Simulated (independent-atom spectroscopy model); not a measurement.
X-ray reflectivity of VO₂ / MoS₂ / CaF₂ / V / InP

Model calculation of the specular X-ray reflectivity by Parratt recursion with Névot-Croce roughness and Henke factors; no beam divergence or background; θ is the grazing angle of incidence, not 2θ. Photon energy 8047.8 eV; layers from the top.

```
layer  density (g/cm³)  thickness (nm)  roughness of its top (nm)
  VO₂             4.15            11.2                       0.65
 MoS₂             4.47            7.14                       0.56
 CaF₂             2.74            33.2                       0.95
    V             5.51            13.1                       0.33
  InP             4.81       substrate                       0.94
```

(θ (°), log₁₀ R): (0.070, -0.01), (0.090, -0.02), (0.110, -0.02), (0.130, -0.03), (0.150, -0.03), (0.170, -0.04), (0.190, -0.04), (0.210, -0.05), (0.230, -0.07), (0.250, -0.12), (0.270, -0.13), (0.290, -0.38), (0.310, -0.30), (0.330, -0.62), (0.350, -1.70), (0.370, -1.06), (0.390, -3.00), (0.410, -1.35), (0.430, -1.24), (0.450, -1.63), (0.470, -1.92), (0.490, -1.68), (0.510, -1.67), (0.530, -2.20), (0.550, -3.26), (0.570, -2.14), (0.590, -2.29), (0.610, -3.91), (0.630, -2.37), (0.650, -2.11), (0.670, -2.42), (0.690, -3.21), (0.710, -2.81), (0.730, -2.61), (0.750, -2.87), (0.770, -3.98), (0.790, -3.28), (0.810, -2.80), (0.830, -2.92), (0.850, -3.81), (0.870, -3.19), (0.890, -2.78), (0.910, -2.91), (0.930, -3.75), (0.950, -3.83), (0.970, -3.26), (0.990, -3.41), (1.010, -4.51), (1.030, -4.02), (1.050, -3.46), (1.070, -3.49), (1.090, -4.07), (1.110, -4.28), (1.130, -3.55), (1.150, -3.45), (1.170, -3.86), (1.190, -5.95), (1.210, -3.92), (1.230, -3.71), (1.250, -4.12)

The reflectivity stays below one half from 0.33° on. Away from its ends the grid shows 13 minima deeper than 0.02 in log₁₀ R, and log₁₀ R is -4.1 at 1.25°. Above the critical angle this step would barely resolve the fastest fringes.
